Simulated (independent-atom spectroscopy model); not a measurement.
Simulated: specular X-ray reflectivity by Parratt recursion with Névot-Croce roughness and Henke factors; no beam divergence or background; θ is the grazing angle of incidence, not 2θ. Photon energy 6930.3 eV (λ = 1.7890 Å).

**Question.** A film of GaAs lies on Si (density 2.33 g/cm³, roughness 0.95 nm). What thickness, density and surface roughness give this curve?

```
θ (°)  log₁₀ R
 0.09    -0.01
 0.13    -0.01
 0.17    -0.02
 0.21    -0.03
 0.25    -0.03
 0.29    -0.05
 0.33    -0.10
 0.37    -0.51
 0.41    -0.94
 0.45    -1.13
 0.49    -1.98
 0.53    -1.54
 0.57    -1.74
 0.61    -2.49
 0.65    -2.19
 0.69    -2.10
 0.73    -2.54
 0.77    -2.96
 0.81    -2.58
 0.85    -2.63
 0.89    -3.11
 0.93    -3.30
 0.97    -2.99
 1.01    -3.08
 1.05    -3.54
 1.09    -3.65
 1.13    -3.39
 1.17    -3.47
 1.21    -3.89
 1.25    -4.00
 1.29    -3.77
 1.33    -3.84
 1.37    -4.20
 1.41    -4.35
 1.45    -4.15
 1.49    -4.19
 1.53    -4.50
 1.57    -4.68
 1.61    -4.52
 1.65    -4.54
 1.69    -4.80
 1.73    -4.99
 1.77    -4.88
 1.81    -4.88
 1.85    -5.10
 1.89    -5.30
 1.93    -5.25
 1.97    -5.24
 2.01    -5.41
 2.05    -5.61
 2.09    -5.61
 2.13    -5.59
 2.17    -5.73
 2.21    -5.92
 2.25    -5.96
 2.29    -5.96
 2.33    -6.06
 2.37    -6.24
 2.41    -6.31
 2.45    -6.32
```

**Answer.** The curve was made with thickness 30.4 nm, density 5.02 g/cm³ and roughness 0.68 nm. In a fit the fringe spacing fixes the thickness, the fringe contrast, and the critical angle where the film's is the higher one, the density, and the decay at high angle the roughness. Three successive clear minima on this grid, from 1.57° to 1.89°, give λ/(2Δsin θ) ≈ 32 nm without a refraction correction.
